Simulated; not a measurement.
## Which starts lead to the lowest HfIn₄SiO₆ cell?

Computed with DFT PBE, scalar-relativistic, plane waves, PAW. Each cell gets a short relaxation within its symmetry: 420 eV, a coarse mesh through Γ, smearing of 0.15 eV, at most 32 steps to 0.08 eV/Å and 0.8 GPa. No spin polarisation. Energies are free energies per atom, good to about 0.1 eV/atom between metallic cells, end volumes are rough, and groups of ends are read at 0.1 Å.

The candidates are structure types from databases with the species swapped, elements ordered on the sites of database types, rigid anion groups placed on the sites of simpler cells and random cells on Wyckoff sites, with guessed sizes.

| # | made from | sites | V start (Å³/atom) |
| --- | --- | --- | --- |
| 1 | rigid SiO4 groups on ion sites (P1) | Hf 1a; In 1a, 1a, 1a, 1a; Si 1a; O 1a, 1a, 1a, 1a, 1a, 1a | 17.0 |
| 2 | rigid SiO4 groups on ion sites (C222) | Hf 2d; In 8l; Si 2b; O 8l, 4f | 17.0 |
| 3 | rigid SiO4 groups on ion sites (P1) | Hf 1a; In 1a, 1a, 1a, 1a; Si 1a; O 1a, 1a, 1a, 1a, 1a, 1a | 17.0 |
| 4 | rigid SiO4 groups on ion sites (I-42m) | Hf 2a; In 8i; Si 2b; O 4d, 8i | 17.0 |
| 5 | rigid SiO4 groups on ion sites (Cmm2) | Hf 2b; In 4c, 4c; Si 2a; O 4d, 4e, 2b, 2a | 17.0 |
| 6 | ordering on the Na5OsO6 type (C2/m) | Hf 2a; In 4g, 4h; Si 2d; O 4i, 8j | 15.9 |
| 7 | random sites (P6/mmm) | Hf 1b; In 2d, 2e; Si 1a; O 6i | 18.7 |
| 8 | ordering on the Ag5Pb2O6 type (P3) | Hf 1b; In 3d, 1a; Si 1a; O 3d, 3d | 15.9 |
| 9 | rigid SiO4 groups on ion sites (C2) | Hf 2a; In 4c, 4c; Si 2b; O 4c, 4c, 4c | 17.0 |
| 10 | LaYB4Rh6 cell (Pmmm) | Hf 1e; In 2r, 2q; Si 1c; O 1h, 1b, 4v | 15.7 |
| 11 | ordering on the BaO type (P4mm) | Hf 1a; In 1a, 1b, 1b, 1b; Si 1a; O 1a, 1b, 1a, 1b, 1a, 1b | 15.9 |
| 12 | rigid SiO4 groups on ion sites (P1) | Hf 1a; In 1a, 1a, 1a, 1a; Si 1a; O 1a, 1a, 1a, 1a, 1a, 1a | 17.0 |
| 13 | rigid SiO4 groups on ion sites (I-42m) | Hf 2b; In 8i; Si 2a; O 4c, 8i | 17.0 |
| 14 | rigid SiO4 groups on ion sites (P1) | Hf 1a; In 1a, 1a, 1a, 1a; Si 1a; O 1a, 1a, 1a, 1a, 1a, 1a | 17.0 |
| 15 | rigid SiO4 groups on ion sites (P-42m) | Hf 1c; In 4m; Si 1a; O 4n, 2h | 17.0 |
| 16 | ordering on the BiSb type (Pm) | Hf 1a; In 1b, 1a, 1b, 1b; Si 1a; O 1a, 1b, 1a, 1b, 1a, 1b | 15.9 |
| 17 | rigid SiO4 groups on ion sites (F-43m) | Hf 4d; In 16e; Si 4c; O 16e, 4a, 4b | 17.0 |
| 18 | random sites (P-31m) | Hf 1b; In 2d, 2e; Si 1a; O 6k | 16.1 |
| 19 | rigid SiO4 groups on ion sites (I-42m) | Hf 2b; In 8i; Si 2a; O 4c, 8i | 17.0 |
| 20 | rigid SiO4 groups on ion sites (F-43m) | Hf 4c; In 16e; Si 4b; O 4d, 4a, 16e | 17.0 |
| 21 | NaAs4IO6 cell (P6/mmm) | Hf 1b; In 4h; Si 1a; O 6i | 16.9 |
| 22 | rigid SiO4 groups on ion sites (P-42m) | Hf 1a; In 2e, 2g; Si 1c; O 2h, 4n | 17.0 |
| 23 | rigid SiO4 groups on ion sites (P1) | Hf 1a; In 1a, 1a, 1a, 1a; Si 1a; O 1a, 1a, 1a, 1a, 1a, 1a | 17.0 |
| 24 | rigid SiO4 groups on ion sites (P1) | Hf 1a; In 1a, 1a, 1a, 1a; Si 1a; O 1a, 1a, 1a, 1a, 1a, 1a | 17.0 |
| 25 | ordering on the GdO type (P-4m2) | Hf 1a; In 2f, 2e; Si 1c; O 2g, 2g, 2g | 15.9 |
| 26 | random sites (P-6m2) | Hf 1f; In 1e, 3j; Si 1c; O 3k, 2g, 1d | 19.5 |
| 27 | Li4TiCrO6 cell (C2) | Hf 2a; In 2b, 2a, 2b, 2b; Si 2a; O 4c, 4c, 4c | 13.7 |
| 28 | ordering on the Li5ReO6 type (C2/m) | Hf 2d; In 4g, 4h; Si 2a; O 8j, 4i | 15.9 |
| 29 | PrYCo6Ni4 cell (Pmmm) | Hf 1e; In 4v; Si 1c; O 2r, 2q, 1h, 1b | 17.3 |
| 30 | rigid SiO4 groups on ion sites (P1) | Hf 1a; In 1a, 1a, 1a, 1a; Si 1a; O 1a, 1a, 1a, 1a, 1a, 1a | 17.0 |

Question: What does the screen give?

Answer: The lowest end has space group C2/m (No. 12) and 16.3 Å³/atom; candidates 6 and 28 both fall into it. The lowest start before relaxing, candidate 6, is one of them. 4 other ends lie within 0.1 eV/atom of it, so the top isn't resolved yet.

```tsv
#	E start (eV/atom)	E end (eV/atom)	end group	V end (Å³/atom)	finished	same end as
6	0.66	0.00	C2/m	16.3	yes	-
28	1.01	0.01	C2/m	15.5	yes	6
27	0.78	0.01	C2	15.9	yes	-
4	1.07	0.06	I-42m	18.9	stopped early	-
14	0.88	0.08	P1	19.5	stopped early	-
12	1.74	0.10	P1	16.9	stopped early	-
16	0.95	0.13	Pm	17.0	yes	-
30	1.68	0.13	P1	18.2	yes	-
25	0.80	0.14	P-4m2	20.9	yes	-
8	0.83	0.16	P3	18.2	yes	-
24	1.80	0.16	P1	16.4	stopped early	-
23	1.84	0.18	P1	17.6	stopped early	-
1	1.65	0.23	P2	18.5	stopped early	-
3	2.94	0.27	P1	16.4	stopped early	-
9	4.75	0.32	C2	16.1	stopped early	-
11	1.01	0.42	P4mm	16.6	yes	-
2	10.95	0.52	C222	19.6	yes	-
18	5.89	0.56	P-31m	26.4	yes	-
5	1.24	0.70	Cmm2	19.7	yes	-
15	2.23	0.74	P-42m	16.5	yes	-
10	1.41	0.82	Pmmm	15.5	yes	-
13	1.76	0.88	I-42m	18.9	yes	-
19	1.51	0.88	I-42m	18.9	yes	13
29	2.05	1.09	Pmmm	17.2	yes	-
22	3.06	1.23	P-42m	30.5	yes	-
17	3.84	1.55	F-43m	24.8	yes	-
21	2.87	1.72	P6/mmm	20.6	yes	-
20	3.29	1.73	F-43m	29.9	yes	-
7	3.33	1.78	P6/mmm	24.2	yes	-
26	3.05	1.78	P-6m2	33.1	yes	-
```

Energies count from the lowest end; groups are read at 0.1 Å. Cells stopped early, at the step cap or the time limit, are upper bounds. Ends are matched loosely, so a merged end can be a slightly distorted copy, and ends listed apart can be strained forms of one structure.

Weakly bound directions are ill-defined at this level, which has no dispersion term (C2/m), and this can change margins and order among such cells. Spin–orbit coupling, which can matter for Hf, is left out. The runs shown took about 170 CPU minutes on Arm Neoverse V2, a shared host. Some structure types and database cells were kept out of the candidates from the start, so a known form may be missing.
